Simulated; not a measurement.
Phonons of a relaxed, ordered model of ZnInGaO$_{4}$ (Ga and Zn in separate layers; in the real crystal they share one site at random) by density-functional perturbation theory (low response-accuracy setting, no LO–TO term) at the zone centre. Computed with PBE (plane waves to 420 eV, PAW, scalar-relativistic). Γ-centred k-mesh 10×10×10, Fermi–Dirac smearing 0.05 eV. The values are rounded to 5 cm⁻¹; in metals and narrow-gap cells they move by 10 % and more with mesh and smearing.

```cif
data_Ga3In3O12Zn3
_chemical_formula_sum 'In3 Ga3 Zn3 O12'
_space_group_name_H-M_alt 'R3m :H'
_space_group_IT_number 160
_space_group_name_Hall 'R 3 -2"'
_cell_length_a 3.35592
_cell_length_b 3.35592
_cell_length_c 26.11444
_cell_angle_alpha 90.000
_cell_angle_beta 90.000
_cell_angle_gamma 120.000
loop_
_atom_site_label
_atom_site_type_symbol
_atom_site_symmetry_multiplicity
_atom_site_Wyckoff_symbol
_atom_site_fract_x
_atom_site_fract_y
_atom_site_fract_z
_atom_site_occupancy
In1 In 3 a 0.00000 0.00000 0.00308 1
Ga1 Ga 3 a 0.00000 0.00000 0.78705 1
Zn1 Zn 3 a 0.00000 0.00000 0.21881 1
O1 O 3 a 0.00000 0.00000 0.86352 1
O2 O 3 a 0.00000 0.00000 0.12103 1
O3 O 3 a 0.00000 0.00000 0.71123 1
O4 O 3 a 0.00000 0.00000 0.29529 1
```
(The calculation used a cell of 7 atoms; values per cell refer to that cell.)

Space group R3m (No. 160).

```csv
q,wavenumbers (cm⁻¹; i marks imaginary)
Γ,"0 (×3), 85 (×2), 130 (×2), 180, 210, 310, 325 (×2), 350 (×2), 390 (×2), 465, 520 (×2), 555, 600"
```

No instability shows at these points (nothing beyond 15i cm⁻¹, the threshold used here). Other wavevectors were not sampled, so this does not prove stability.

No spin polarisation in the result.
